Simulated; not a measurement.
Collinear states of KPbO$_{3}$

Computed with DFT r2SCAN, scalar-relativistic, plane waves, PAW.

```
K Pb O
1.0
     4.36078    0.00000    0.00000
     0.00000    4.36078    0.00000
     0.00000    0.00000    4.36078
K Pb O
1 1 3
Direct
  0.00000 0.00000 0.00000
  0.50000 0.50000 0.50000
  0.50000 0.50000 0.00000
  0.50000 0.00000 0.50000
  0.00000 0.50000 0.50000
```

* plane-wave cutoff: 500 eV
* Γ-centred k-mesh: 8×8×8
* occupation rule: Gaussian smearing, 0.1 eV
* list of starting moments (μB, in atom order): 0 0 1 1 1
* check for lower electronic states after the SCF: off

All runs keep this geometry, which isn't relaxed for the lowest state (largest force there 0.000 eV/Å, pressure -4.4 GPa) and needn't be a stable compound; relaxing each order can shift differences of a few meV. A propagation vector, in units of the reciprocal vectors, doubles the cell, which takes an equally dense mesh. r2SCAN tends to overstate moments in metals, so a weak moment here may be absent in the real material. Site moments are spin moments in atom-centred spheres that scale with the neighbour distance. The states are those that the runs reached from these starts; a lower one can exist.

Question: Starts tried: no spin; ferromagnetic; antiferromagnetic, doubled cell, propagation vector (0, 0, 1/2). Which state comes out lowest, and what are the moments?

Answer: The lowest state is ferromagnetic, reached from the start “ferromagnetic”, with site moments (μB) O +0.35 (×3).

```tsv
start	ends	energy above lowest (meV/atom)	site moments (μB)	gap on mesh (eV)	P (GPa)
no spin	non-magnetic	22.9	none over 0.05	metal	-5.2
ferromagnetic	ferromagnetic	0.00	O +0.35 (×3)	metal	-4.4
antiferromagnetic, doubled cell, propagation vector (0, 0, 1/2)	antiferromagnetic	13.1	O +0.34 (×2), O -0.34 (×2)	metal	-4.5
```

Symmetry holds off the tilts and polar distortions that many cubic perovskites undergo.

Cost: 3 runs of about 3.5 core-minutes in all, on Intel Xeon (Ice Lake) (shared hosts).